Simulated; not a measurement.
CsCl:
```yaml
crystal:
  lattice:
    - [0.00000, 3.53847, 3.53847]
    - [3.53847, 0.00000, 3.53847]
    - [3.53847, 3.53847, 0.00000]
  atoms:
    - { symbol: Cs, position: [0.00000, 0.00000, 0.00000] }
    - { symbol: Cl, position: [0.50000, 0.50000, 0.50000] }
```

Relaxed with PBE. Special points in fractions of this cell's reciprocal vectors: Γ (0.000, 0.000, 0.000); X (0.500, 0.000, 0.500); U (0.625, 0.250, 0.625); K (0.375, 0.375, 0.750); L (0.500, 0.500, 0.500); W (0.500, 0.250, 0.750).

Problem. List the band energies nearest the valence-band maximum at these points for plane-wave PAW PBE.

Solution. In eV from the valence-band maximum; about four levels below and three above (degenerate sets whole), none deeper than 8.9 eV; points with the same levels are listed once.

```
k                                below                above
-  -----------------------------------  -------------------
Γ  -5.72 -5.72 -5.72 -0.01 -0.01 -0.01  4.84 7.01 7.01 7.01
X          -5.87 -5.87 -0.02 0.00 0.00       5.54 7.24 8.86
U              -5.82 -0.24 -0.15 -0.03       6.20 7.84 7.95
L        -5.73 -5.73 -0.59 -0.32 -0.32  6.88 7.67 8.62 8.62
W              -5.75 -0.36 -0.03 -0.03       6.84 6.84 7.94
```

Space group Fm-3m (rock salt). The workflow started from a Materials Project entry (that database holds measured and hypothetical structures alike); the Crystallography Open Database files this formula in space group No. 225, but the cells were not matched. It is not the phase usual at ambient conditions (space group No. 221). Symmetry was held in the PBE relaxation; phonons on a q-mesh show no instability. Scalar-relativistic: spin–orbit coupling is off unless named, which matters more the heavier the elements.

Potentials: the later of the program's two PAW sets.
